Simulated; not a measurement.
Space group I4/mmm (No. 139); a = b = 3.2272 Å, c = 2.7202 Å, α = β = γ = 90.00°

```csv
atom,site,symmetry,x,y,z
Ru,2a,4/mmm,0.0000,0.0000,0.0000
```

Compute the powder pattern for Cu Kα radiation (λ = 1.54184 Å).

Simulated powder pattern, Cu Kα, λ = 1.54184 Å (kinematic, ideal powder, no thermal factors, no anomalous dispersion; the 30 strongest lines at most, above 1 %, up to 2θ = 90°):

```
2θ (°)  d (Å)  I/Imax (%)    hkl
------  -----  ----------  -----
39.49   2.282          67  (110)
43.51   2.080         100  (101)
57.08   1.614          22  (200)
69.06   1.360         6.0  (002)
74.41   1.275          39  (211)
82.58   1.168          15  (112)
85.01   1.141         6.9  (220)
```

Relaxed structure: r2SCAN, magnetic, in a state not proven the lowest, no dispersion term. This is a model phase: the elements were set into a structure type, and it need not exist. Analysis: spglib and pymatgen, 0.01 Å.
